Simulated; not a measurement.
LaZrNO2:
```cif
data_La4N4O8Zr4
_chemical_formula_sum 'La4 Zr4 N4 O8'
_space_group_name_H-M_alt 'I212121'
_space_group_IT_number 24
_space_group_name_Hall 'I 2b 2c'
_cell_length_a 5.89804
_cell_length_b 5.92015
_cell_length_c 8.21907
_cell_angle_alpha 90.000
_cell_angle_beta 90.000
_cell_angle_gamma 90.000
loop_
_atom_site_label
_atom_site_type_symbol
_atom_site_symmetry_multiplicity
_atom_site_Wyckoff_symbol
_atom_site_fract_x
_atom_site_fract_y
_atom_site_fract_z
_atom_site_occupancy
La1 La 4 a 0.27331 0.00000 0.25000 1
Zr1 Zr 4 b 0.25000 0.48386 0.00000 1
N1 N 4 c 0.50000 0.25000 0.06438 1
O1 O 4 a 0.13917 0.50000 0.25000 1
O2 O 4 c 0.00000 0.25000 0.56166 1
```
(The calculation used a cell of 10 atoms; values per cell refer to that cell.)

Relaxed at zero pressure with DFT-PBE with PAW potentials.

Question: The volume is lowered by 9 % and shape and atoms relax at that volume. What pressure results, and how do the axes share the change?

Answer: 18.6 GPa; b and c shrink most, each by 3.7 %, and a shrinks less, so that it ends longer than b; the energy rises by 69 meV/atom.

Question: The gap sampled on the k-mesh is 2.26 eV before. And after?

Answer: 2.40 eV.

Question: Give the new structure.

Answer: 
Space group I2₁2₁2₁ (No. 24), in a setting with a and b exchanged relative to the starting cell and the origin shifted; a = 5.703 Å, b = 5.786 Å, c = 7.915 Å, α = β = γ = 90.00°

| atom | site | symmetry | x | y | z |
|---|---|---|---|---|---|
| La | 4b | .2. | 0.2500 | 0.4823 | 0.0000 |
| Zr | 4a | 2.. | 0.2360 | 0.0000 | 0.2500 |
| N | 4c | ..2 | 0.0000 | 0.2500 | 0.1825 |
| O | 4b | .2. | 0.2500 | 0.1125 | 0.5000 |
| O | 4c | ..2 | 0.5000 | 0.2500 | 0.1926 |

The phase is kept; no other phase was compared at this pressure.

Space group I2_12_12_1. The start of the workflow was typed in or built on a structure type; neither database checked (COD, Materials Project) lists it. Its standing as an ambient phase is unchecked. Symmetry was held in the PBE relaxation; its stability against distortions is not shown here. No spin polarisation was allowed. Scalar-relativistic: spin–orbit coupling is off unless named, which matters more the heavier the elements.

Potentials: the earlier of the program's two PAW sets.
